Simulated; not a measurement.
Tb:
```
Tb
1.0
    3.58792     0.00000     0.00000
   -1.79396     3.10723     0.00000
    0.00000     0.00000     5.75447
Tb
2
Direct
  0.33333   0.66667   0.50000
  0.66667   0.33333   0.00000
```
Starting moments (μB, in the order of the atoms Tb Tb): 6.0 -6.0.

Relaxed with PBE. Special points in fractions of this cell's reciprocal vectors: Γ (0.000, 0.000, 0.000); M (0.500, 0.000, 0.000); K (0.333, 0.333, 0.000); A (0.000, 0.000, 0.500); L (0.500, 0.000, 0.500); H (0.333, 0.333, 0.500).

**Question.** List the band energies nearest the Fermi level at these points for plane-wave PAW PBE.

**Answer.** In eV from the Fermi level; about four levels below and three above (degenerate sets whole), none deeper than 8.9 eV; points with the same levels are listed once.

```
k                      below                above
---  -----------------------  -------------------
Γ ↑  -3.61 -1.93 -0.13 -0.13  0.28 0.28 0.69 0.69
M ↑  -1.67 -1.13 -0.86 -0.01       0.03 0.28 0.39
K ↑  -0.48 -0.21 -0.12 -0.02       0.11 0.25 0.42
A ↑  -3.39 -3.00 -0.24 -0.13  0.30 0.30 0.72 0.72
L ↑  -3.57 -1.79 -1.64 -0.26       0.06 0.14 0.36
H ↑  -0.38 -0.38 -0.15 -0.12       0.11 0.53 0.60
```

Space group P6_3/mmc (hcp (Mg type)). The cell was relaxed with PBE under the symmetry of its start, as lowered by the spin order. The final state is antiferromagnetic, chosen from 2 collinear starts compared on coarse meshes (ties went to the first, and starts can fall back to one state), not a proven ground state. Textbook magnetic order: helical, then ferromagnetic on cooling. The 4f shell is in the valence, and the state reached may lie above the lowest one. No Hubbard U is applied. Point labels and valley counts follow the cell and symmetry of the run, lower than the named group. Scalar-relativistic: spin–orbit coupling is off unless named, which matters more the heavier the elements.

Potentials: the later of the program's two PAW sets.
